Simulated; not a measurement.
Mn:
```cif
data_Mn
_chemical_formula_sum 'Mn1'
_space_group_name_H-M_alt 'P 1'
_space_group_IT_number 1
_cell_length_a 2.42464
_cell_length_b 2.42464
_cell_length_c 2.42464
_cell_angle_alpha 60.000
_cell_angle_beta 60.000
_cell_angle_gamma 60.000
loop_
_space_group_symop_operation_xyz
  'x, y, z'
loop_
_atom_site_label
_atom_site_type_symbol
_atom_site_fract_x
_atom_site_fract_y
_atom_site_fract_z
_atom_site_occupancy
Mn1 Mn 0.00000 0.00000 0.00000 1
```

Relaxed with LDA.

Question: Which orbitals make up the states near the Fermi level in LDA (plane waves, PAW)?

Answer: Within 0.5 eV of the Fermi level: Mn 3d 94 %. Projections are on Löwdin-orthogonalised atomic valence shells; empty p or d shells of many metals are not among them.

Question: Tabulate the density of states.

Answer: States/eV per cell of 1 atom, in 0.25 eV bins, energy from the Fermi level.

```tsv
E (eV)	total	Mn 3d	Mn 4s
-7.85	0.05	0.00	0.05
-7.60	0.06	0.00	0.06
-7.35	0.07	0.00	0.07
-7.10	0.08	0.00	0.08
-6.85	0.09	0.00	0.08
-6.60	0.10	0.01	0.09
-6.35	0.12	0.01	0.10
-6.10	0.13	0.01	0.11
-5.85	0.15	0.02	0.13
-5.60	0.18	0.04	0.14
-5.35	0.22	0.06	0.16
-5.10	0.40	0.21	0.19
-4.85	0.84	0.58	0.25
-4.60	0.95	0.70	0.24
-4.35	1.03	0.81	0.20
-4.10	1.26	1.08	0.16
-3.85	1.41	1.28	0.12
-3.60	1.33	1.23	0.08
-3.35	1.17	1.09	0.05
-3.10	1.25	1.18	0.03
-2.85	1.15	1.09	0.02
-2.60	0.97	0.92	0.02
-2.35	1.12	1.03	0.04
-2.10	1.36	1.25	0.07
-1.85	1.44	1.31	0.08
-1.60	1.58	1.43	0.09
-1.35	1.85	1.67	0.11
-1.10	1.89	1.75	0.08
-0.85	1.97	1.84	0.08
-0.60	1.35	1.24	0.06
-0.35	1.21	1.12	0.05
-0.10	1.25	1.17	0.04
0.15	1.57	1.50	0.04
0.40	1.60	1.53	0.04
0.65	1.38	1.33	0.03
0.90	1.30	1.25	0.03
1.15	1.31	1.26	0.03
1.40	1.46	1.41	0.04
1.65	1.98	1.93	0.04
1.90	2.38	2.32	0.05
2.15	1.11	1.04	0.06
2.40	0.30	0.21	0.07
2.65	0.29	0.19	0.08
2.90	0.29	0.17	0.09
3.15	0.28	0.15	0.10
3.40	0.28	0.14	0.10
3.65	0.27	0.12	0.11
3.90	0.27	0.11	0.11
4.15	0.27	0.10	0.11
4.40	0.26	0.09	0.11
4.65	0.26	0.08	0.11
```

Space group Fm-3m (fcc (Cu type)). This is a known high-temperature phase of the composition, computed here at zero pressure and temperature. The LDA relaxation kept the symmetry of its start; whether a distortion lowers the energy is not shown. The workflow began spin-polarised and lost its moments.

Potentials: the later of the program's two PAW sets.
